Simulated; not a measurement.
# Computed properties of SiB$_{2}$Mo$_{5}$

SiB$_{2}$Mo$_{5}$:
```
SiB2Mo5
1.0
   -2.99927     2.99927     5.50874
    2.99927    -2.99927     5.50874
    2.99927     2.99927    -5.50874
Si B Mo
2 4 10
Cartesian
  0.00000   0.00000   8.26311
  0.00000   0.00000   2.75437
  2.26897  -0.73030   5.50874
  0.73030   3.72957   0.00000
  0.73030   2.26897   5.50874
  2.26897   0.73030   0.00000
  0.00000   0.00000   0.00000
  0.00000   0.00000   5.50874
  2.01551   0.98376   7.04431
  0.98376   2.01551  -1.53557
 -0.98376   2.01551   7.04431
  3.98302   0.98376  -1.53557
  0.98376   2.01551   1.53557
  2.01551   0.98376   3.97317
  3.98302   0.98376   1.53557
 -0.98376   2.01551   3.97317
```

Space group I4/mcm (No. 140); conventional cell a = 5.9985 Å, b = 5.9985 Å, c = 11.0175 Å, α = 90.00°, β = 90.00°, γ = 90.00°.

Method: DFT-PBEsol with PAW potentials. The cell and atoms are relaxed at this level. Other levels are named where they apply.

**Cell and energy**

* **Volume per atom**: 12.39 Å³
* **Density**: 8.87 g/cm³
* **Formation energy from the elements (no fitted shifts)**: -0.46 eV/atom

**Electronic structure**

Electronic character: metallic (no gap)
Density of states at the Fermi level: 0.60 states/eV per atom (mean over ±0.08 eV)
Gap with spin–orbit coupling: none (metallic)

**Mechanics**

- Bulk modulus (Birch–Murnaghan fit): 287 GPa
- Pressure derivative B′: 4.5
- Elastic constants (relaxed ions, GPa): C11 = 497, C12 = 175, C13 = 209, C33 = 420, C44 = 174, C66 = 146
- Mechanical stability: stable (all eigenvalues of C positive)
- Hill bulk and shear moduli: 288 and 152 GPa
- Young's modulus: 387 GPa
- Poisson's ratio: 0.28
- Debye temperature from the elastic constants: 592 K

The workflow started from a Materials Project entry (that database holds measured and hypothetical structures alike); the Crystallography Open Database files this formula in space group No. 140, but the cells were not matched. Its standing as an ambient phase is unchecked. Symmetry was held in the PBEsol relaxation; whether a distortion lowers the energy is not shown. The run is not spin-polarised. As this level gives no gap, shear constants depend on the k-mesh and smearing (Fermi–Dirac, 0.1 eV here). The references are the lowest solids computed at this level, not always the standard phases. Spin–orbit coupling is left out wherever it is not named.

Potentials: the later of the program's two PAW sets.
